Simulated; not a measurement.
AlN (rock salt, Fm-3m), PBEsol in a plane-wave PAW code: ε∞ = 5.17, cell volume 16.55 Å³. Infrared-active transverse modes:

| ω_TO (cm⁻¹) | oscillator strength S_xx (e²/amu) |
|---|---|
| 463.0 | 0.9564 |

Task: Compute the static dielectric constant.

Result: Each mode adds (4.921e7/V) S/ω²: 13.27. So ε0 = 18.4.

Task: What LO frequency does the Lyddane–Sachs–Teller relation give?

Result: ω_LO = ω_TO √(ε0/ε∞) = 874 cm⁻¹.

This is a known high-pressure phase of the composition, computed here at zero pressure and temperature. The PBEsol relaxation kept the symmetry of its start; phonons on a q-mesh show no instability.

Potentials: the later of the program's two PAW sets.
